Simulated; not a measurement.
# CsH5 and its competing phases

Theory: DFT PBE, scalar-relativistic, plane waves, PAW. Settings: cutoff 420 eV, Γ-centred meshes spaced at most about 0.3 Å⁻¹, and about 0.25 Å⁻¹ or finer for metals (2π included), Gaussian smearing. No spin polarisation.

Formation energies are uncorrected and refer to the elements' standard structures at the same level (H₂ as a molecule).

These are static total energies at zero pressure. Weakly bound directions are ill-defined at this level, which has no dispersion term (CsH5 P6/mmm). With hydrogen, zero-point motion can shift formation energies by some tens of meV/atom.

The competitors are the elements and 1 reference phase of this chemical system (from databases or known types: CsH), relaxed at the same level; other known phases may be missing.

The candidate was reached from: random cell.

```cif
data_structure
_symmetry_space_group_name_H-M 'P6/mmm'
_symmetry_Int_Tables_number 191
_cell_length_a 5.4473
_cell_length_b 5.4473
_cell_length_c 8.3189
_cell_angle_alpha 90.000
_cell_angle_beta 90.000
_cell_angle_gamma 120.000
_cell_volume 213.77
loop_
_atom_site_label
_atom_site_type_symbol
_atom_site_symmetry_multiplicity
_atom_site_Wyckoff_symbol
_atom_site_fract_x
_atom_site_fract_y
_atom_site_fract_z
_atom_site_occupancy
Cs1 Cs 1 a 0.00000 0.00000 0.00000 1
H1 H 3 f 0.50000 0.00000 0.00000 1
H2 H 2 e 0.00000 0.00000 0.45495 1
```

Problem. Is it stable, and against what?

Solution. Not stable. Its formation energy is 0.790 eV/atom. The lowest competing mixture at this composition is this:

| phase | space group | source | share of atoms | ΔE_f (eV/atom) |
| --- | --- | --- | --- | --- |
| H₂ gas | - | element | 0.6667 | 0.000 |
| CsH | Fm-3m (No. 225) | textbook type | 0.3333 | -0.161 |

The mixture lies at -0.054 eV/atom, and the candidate lies 0.84 eV/atom above it. The candidate matches no cell in the subsets of the Crystallography Open Database and the Materials Project at hand. Such a cell could exist only far from equilibrium. It holds H–H pairs as short as in free H₂ molecules (shortest 0.75 Å).
